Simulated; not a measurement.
Input:

B2O3:
Space group P3₁21 (No. 152); a = 4.3444 Å, b = 4.3444 Å, c = 8.3903 Å, α = 90.00°, β = 90.00°, γ = 120.00°

| atom | site | symmetry | x | y | z |
|---|---|---|---|---|---|
| B | 6c | 1 | 0.3974 | 0.1676 | 0.1086 |
| O | 6c | 1 | 0.1439 | 0.5459 | 0.4620 |
| O | 3a | .2. | 0.1598 | 0.1598 | 0.0000 |

This is the r²SCAN-relaxed structure.

Task: All from plane-wave PAW r²SCAN, unless another level is named. Estimate the Born charges (a third of the trace).

Result: B +2.47, O -1.65 to -1.64 e.

Task: And the static dielectric constant ε0 (ions relaxed, cell fixed)?

Result: 4.94 (xx = yy), 4.76 (zz).

Task: Predict the electronic dielectric constant ε∞ (DFPT).

Result: 2.71 (xx = yy), 2.65 (zz).

Space group P3_121. The workflow started from a Materials Project entry (that database holds measured and hypothetical structures alike); the Crystallography Open Database files this formula in space group No. 152, but the cells were not matched. Its standing as an ambient phase is unchecked. The cell was relaxed with r²SCAN under the symmetry of its start; its stability against distortions is not shown here.

Potentials: the later of the program's two PAW sets.
